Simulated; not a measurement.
Input:

ZrGe2:
```
ZrGe2
1.0
    1.92320    -7.56591     0.00000
    1.92320     7.56591     0.00000
    0.00000     0.00000     3.80924
Zr Ge
2 4
Cartesian
  1.92320   5.98176   2.85693
  1.92320  -5.98176   0.95231
  1.92320   0.90113   2.85693
  1.92320  -0.90113   0.95231
  1.92320   3.77900   0.95231
  1.92320  -3.77900   2.85693
```

This is the PBE-relaxed structure.

Q: All from PBE in a plane-wave PAW code, unless another level is named. Give the electronic character.

A: metallic (no gap).

Q: Give the density of states at the Fermi level.

A: 0.20 states/eV per atom (mean over ±0.08 eV).

Q: What about the formation energy from the elements (no fitted shifts)?

A: -0.61 eV/atom.

Space group Cmcm. The first step of the workflow began from a Materials Project structure, measured or hypothetical; the Crystallography Open Database files this formula in space group No. 63, but the cells were not matched. Its standing as an ambient phase is unchecked. The PBE relaxation kept the symmetry of its start; whether a distortion lowers the energy is not shown. No spin polarisation was allowed. The references are the lowest solids computed at this level, not always the standard phases. Spin–orbit coupling is left out wherever it is not named.

Potentials: the later of the program's two PAW sets.
